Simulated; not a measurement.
VOs2, settings compared

The input file (plane waves):

```yaml
crystal:
  lattice:
    - [0.0, 3.397513, 3.397513]
    - [3.397513, 0.0, 3.397513]
    - [3.397513, 3.397513, 0.0]
  atoms:
    - { symbol: Os, position: [0.625, 0.625, 0.625] }
    - { symbol: Os, position: [0.125, 0.625, 0.625] }
    - { symbol: Os, position: [0.625, 0.625, 0.125] }
    - { symbol: Os, position: [0.625, 0.125, 0.625] }
    - { symbol: V, position: [0.0, 0.0, 0.0] }
    - { symbol: V, position: [0.25, 0.25, 0.25] }
  symmetry: { tolerance: 0.0003 }
kpoints:
  mp_grid: { grid: [5, 5, 5], shift: [0, 0, 0] }
magnetization:
  spin_polarized: false
scf:
  occupations: { method: fermi_dirac, width: 0.019 }
hamiltonian:
  pseudopotentials: { kind: paw }
  xc: pbe
basis:
  ecutwfc: 420
output:
  forces: true
  stress: true
  eigenvalues: true
  write_density: true
  write_potential: true
  elf: true
  volumetric_format: npy
relax:
  max_steps: 40
  cell: {}
```

Launch command:

```bash
dft run input.yaml --threads 1 --pin off --max-ram 2560MiB --backend cpu --events-out ev --progress --plain --runs-dir out
```

Origin of the cell: a known structure type with other elements, at an estimated volume, so it need not be a known compound.

Output of this run (shortened):

```
SCF iter   1: F=—  HF=-51358.667853 eV  Δρ=1.20e-2  dr2=1.50e-1
SCF iter   2: F=—  HF=-51358.660392 eV  Δρ=5.14e-3  dr2=2.65e-2  defer=19
SCF iter   3: F=—  HF=-51358.659182 eV  Δρ=6.87e-4  dr2=1.93e-4  defer=19
SCF iter   4: F=—  HF=-51358.659221 eV  Δρ=1.59e-4  dr2=1.68e-5  defer=19
SCF iter   5: F=—  HF=-51358.659226 eV  Δρ=2.15e-5  dr2=2.54e-7  defer=19
SCF iter   6: F=-51358.659226 eV  HF=-51358.659226 eV  Δρ=8.44e-6  dr2=6.45e-8
relax step   1: F+E_penalty+E_count = -51358.659226 eV  Δ(F+E_penalty+E_count) = +0.000e0 eV  max|allowed force component| = 3.469e-18 eV/Å  Δτ_max = 0.0000 Å  P = +64.913 GPa  Ω = 78.436 Å³ […]
relax step   2: F+E_penalty+E_count = -51361.021239 eV  Δ(F+E_penalty+E_count) = -2.362e0 eV  max|allowed force component| = 4.240e-17 eV/Å  Δτ_max = 0.0000 Å  P = +5.288 GPa  Ω = 90.475 Å³ […]
relax step   3: F+E_penalty+E_count = -51361.045446 eV  Δ(F+E_penalty+E_count) = -2.421e-2 eV  max|allowed force component| = 4.857e-17 eV/Å  Δτ_max = 0.0000 Å  P = +1.160 GPa  Ω = 91.723 Å³ […]
relax step   4: F+E_penalty+E_count = -51361.046568 eV  Δ(F+E_penalty+E_count) = -1.123e-3 eV  max|allowed force component| = 3.681e-17 eV/Å  Δτ_max = 0.0000 Å  P = +0.032 GPa  Ω = 92.079 Å³ […]
relax step   5: F+E_penalty+E_count = -51361.056819 eV  Δ(F+E_penalty+E_count) = -1.025e-2 eV  max|allowed force component| = 3.701e-17 eV/Å  Δτ_max = 0.0000 Å  P = +0.195 GPa  Ω = 92.079 Å³  stress off target by 1.95e-1 GPa […]
relax step   6: F+E_penalty+E_count = -51361.056827 eV  Δ(F+E_penalty+E_count) = -7.362e-6 eV  max|allowed force component| = 4.877e-17 eV/Å  Δτ_max = 0.0000 Å  P = +0.005 GPa  Ω = 92.141 Å³ […]
relax step   7: F+E_penalty+E_count = -51361.056973 eV  Δ(F+E_penalty+E_count) = -1.462e-4 eV  max|allowed force component| = 5.166e-17 eV/Å  Δτ_max = 0.0000 Å  P = +0.001 GPa  Ω = 92.141 Å³  stress off target by 1.15e-3 GPa […]
SCF 7 converged in 8 iterations: F = -51361.056973 eV  dr2 = 4.97e-17
basis re-selected at this cell: Δ(F+E_penalty+E_count) = -1.462e-4 eV, ΔP = -0.004 GPa vs the last step (what re-selecting the basis moved, of the pressure what is left beyond the Pulay corre […]
SCF converged after 8 iterations
Free energy (F): -51361.056973 eV
Harris-Foulkes:  -51361.056973 eV  (|F-HF|=1.46e-11)
Internal energy: -51361.042850 eV  (E = F + TS)
E sigma→0 (E₀):  -51361.049912 eV
Entropy (-TS):   -0.014123 eV (-2.354 meV/atom)
Fermi energy:    20.611492 eV
--- Per-component energies (eV) ---
  E_band       = -814.997611
  E_kinetic    = 2910.421183
  E_local      = -5968.593951  (includes V_loc(G=0)·N_el)
  E_nonlocal   = -97.124802
  E_hartree    = 2516.799487
  E_xc         = -1324.154269
  E_vxc        = -1462.077301  (∫ρ·V_xc dr)
  E_paw        = -38271.654489  (= ΣΔE_a)
  E_vpaw       = -1231.221963  (= ΣTr[D̂ρ^β])
  E_aug_tail   = 0.000249  (compensation charges beyond the density's cutoff)
  E_ewald      = -11126.736257
  E_smearing   = -0.014123  (= −TS)
  Σ components = -51361.056973   (vs F -51361.056973, Δ=0.00e0)
--- Forces (eV/Å), atoms counted from 1 ---
  atom   1  Os     0.000000    -0.000000    -0.000000
  atom   2  Os     0.000000    -0.000000     0.000000
  atom   3  Os     0.000000    -0.000000    -0.000000
  atom   4  Os     0.000000    -0.000000     0.000000
  atom   5  V     -0.000000     0.000000     0.000000
  atom   6  V      0.000000    -0.000000    -0.000000
  max |Σ_I F_I| component: 8.10e-18 eV/Å
--- Stress (GPa, compression-positive) ---
        0.001150       0.000000       0.000000
        0.000000       0.001150       0.000000
        0.000000       0.000000       0.001150
  P = ⅓ Tr σ = 0.0012 GPa (0.012 kbar)
--- Relaxed structure (5 steps of the walk, 5 accepted, 2 SCFs on fresh bases) ---
  F+E_penalty+E_count = -51361.056973 eV   max|allowed force component| = 5.166e-17 eV/Å   (the final SCF, on the basis selected at the relaxed cell)
  cell:  # Å, volume = 92.1411 Å³
    - [0.0, 3.584879, 3.584879]
    - [3.584879, 0.0, 3.584879]
    - [3.584879, 3.584879, 0.0]
  atoms:
    - { symbol: Os, position: [0.625, 0.625, 0.625] }
    - { symbol: Os, position: [0.125, 0.625, 0.625] }
    - { symbol: Os, position: [0.625, 0.625, 0.125] }
    - { symbol: Os, position: [0.625, 0.125, 0.625] }
    - { symbol: V, position: [0.0, 0.0, 0.0] }
    - { symbol: V, position: [0.250000, 0.250000, 0.250000] }
```

The same input was run again with these changes:

1. `scf.eigensolver.kind` default → davidson; `scf.occupations.method` fermi_dirac → methfessel_paxton; `scf.occupations.width` 0.019 → 0.005
2. `scf.n_extra_bands` default → 32; `kpoints.mp_grid.shift` [0, 0, 0] → [0.5, 0.5, 0.5]
3. `kpoints.mp_grid.shift` [0, 0, 0] → [0.5, 0.5, 0.5]; `magnetization` { spin_polarized: false } → { spin_polarized: true } (starts: random); `basis.ecutrho_ratio` default → 8; typed moments: Os1 2, Os2 2, Os3 1, Os4 -0.5, V5 2, V6 2
4. `scf.occupations.width` 0.019 → default; `scf.occupations.method` fermi_dirac → tetrahedron; `scf.algorithm` default → direct_min; `relax.f_tol` default → 0.005; `relax.max_displacement` default → 0.3

| run | end | SCF iterations | volume (Å³/atom) | max force component (eV/Å) | moment (μB) | ΔE(σ→0) (meV/atom) |
| --- | --- | --- | --- | --- | --- | --- |
| base | converged | 46 | 15.36 | 0.000 | – | 0 |
| 1 | converged | 53 | 15.35 | 0.000 | – | 0.15 |
| 2 | converged | 57 | 15.34 | 0.000 | – | -11.56 |
| 3 | converged | 105 | 15.34 | 0.001 | 0.04 | -11.57 |
| 4 | input refused | 0 | – | – | – | – |

Energies are compared only where functional, datasets, charge and starting cell are the same.

Caveats of the base run: no spin polarisation, so a magnetic state may lie lower; no spin-orbit coupling, though heavy elements are present; the k mesh is coarse if the cell is a metal; the relaxation held the start's symmetry, so the end may be a saddle point.

Run 2: the k mesh keeps only part of the crystal's symmetry.
Run 3: a starting moment was lost; the k mesh keeps only part of the crystal's symmetry.

Time of the base run: 20 s on 1 thread of Arm Neoverse V2 (shared host), peak memory 0.39 GiB, from the program's own first density.
